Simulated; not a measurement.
The relaxed structure here is a generated cell of LiNbO3: the first start was made by a random draw of sites in a space group, and the end was not matched to a known phase here, so it may be hypothetical. Known forms of LiNbO3 include space group No. 161.

A relaxed structure of LiNbO$_{3}$. Method: PBEsol (plane waves to 420 eV, PAW, scalar-relativistic).

```cif
data_LiNbO3
_chemical_formula_sum 'Li1 Nb1 O3'
_space_group_name_H-M_alt 'P 1'
_space_group_IT_number 1
_cell_length_a 3.90882
_cell_length_b 3.90882
_cell_length_c 4.24768
_cell_angle_alpha 90.000
_cell_angle_beta 90.000
_cell_angle_gamma 120.000
loop_
_space_group_symop_operation_xyz
  'x, y, z'
loop_
_atom_site_label
_atom_site_type_symbol
_atom_site_fract_x
_atom_site_fract_y
_atom_site_fract_z
_atom_site_occupancy
Li1 Li 0.00000 0.00000 0.50000 1
Nb1 Nb 0.00000 0.00000 0.00000 1
O1 O 0.50000 0.00000 0.50000 1
O2 O 0.00000 0.50000 0.50000 1
O3 O 0.50000 0.50000 0.50000 1
```

Task: Find the space group and the Wyckoff positions (tolerance 0.01 Å).

Result: Space group P6/mmm (No. 191); a = b = 3.9088 Å, c = 4.2477 Å, α = β = 90.00°, γ = 120.00°

```json
[
 {"atom": "Li", "site": "1b", "symmetry": "6/mmm", "x": "0.0000", "y": "0.0000", "z": "0.5000"},
 {"atom": "Nb", "site": "1a", "symmetry": "6/mmm", "x": "0.0000", "y": "0.0000", "z": "0.0000"},
 {"atom": "O", "site": "3g", "symmetry": "mmm", "x": "0.5000", "y": "0.5000", "z": "0.5000"}
]
```

Task: Give the shortest distances between elements (the closest pairs, up to four, under 3.6 Å).

Result: Li–O 1.95 Å; O–O 1.95 Å; Li–Nb 2.12 Å; Nb–O 2.89 Å.

The volume per atom is 11.24 Å³. The density is 4.37 g/cm³ and the band gap comes out as zero (metallic). The density of states at the Fermi level comes out as about 0.74 states/eV/atom (0.05 eV Fermi–Dirac broadening, 14×14×11 k-mesh) and the magnetic moment is net 0.23 μB/atom, ferromagnetic.

Spin state reached: ferromagnetic (net 0.23 μB/atom); other spin orders were not run from this start. The d or f electrons are treated with no Hubbard U.

The run could not lose the symmetry of its start: the end is stationary, and may be a saddle point rather than a minimum.

All atoms sit on sites fixed by symmetry, so only the cell could relax.
